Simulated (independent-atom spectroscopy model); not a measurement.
Simulated for a thin foil from relativistic binary-encounter-Bethe cross sections with tabulated yields, Coster-Kronig feeding and branching; no absorption or detector response. Only a fixed set of main lines is modelled (Kα, Kβ; from Sc Lℓ, Lη, Lα, Lβ1-4,6,15, Lγ1-3; from Gd Mα and Mβ, which are rough), and Siegbahn partners within 80 eV are merged at their weighted mean. Lines under 0.5 % are left out. Conditions: 100 keV beam, spectrum up to 10 keV.

**Question.** Which composition gives this spectrum?

```tsv
energy (keV)	relative intensity
2.307	69.3
2.347	100.0
2.422	40.4
2.444	51.6
2.464	4.3
2.525	20.5
3.335	0.83
3.768	21.9
4.029	9.8
4.101	4.0
4.302	2.9
4.572	1.3
4.829	0.84
9.184	2.7
9.419	1.1
```

In this model the signal per atom, relative to the largest, is 0.572 for the peak at 2.307, 0.990 for the peak at 2.347, 1.00 for the peak at 2.422, 0.543 for the peak at 3.768.

A. Bi₂Te₂Pb₅S₆
B. Bi₂Te₂Pb₂S₃
C. Bi₂Te₂Pb₄S₅
D. Bi₂Te₂PbS₂

**Answer.** A. Assignments: 2.307 S Kα1,2, 2.347 Pb Mα1,2, 2.422 Bi Mα1,2, 2.444 Pb Mβ, 2.464 S Kβ1,3, 2.525 Bi Mβ, 3.335 Te Lℓ, 3.768 Te Lα1,2, 4.029 Te Lβ1, 4.101 Te Lβ3,4, 4.302 Te Lβ2,15, 4.572 Te Lγ1, 4.829 Te Lγ2,3, 9.184 Pb Lℓ, 9.419 Bi Lℓ. Intensity over signal per atom gives S 69.3/0.572 ≈ 120, Pb 100.0/0.990 ≈ 100, Bi 40.4/1.00 ≈ 40, Te 21.9/0.543 ≈ 40, in the ratio 6 : 5 : 2 : 2.
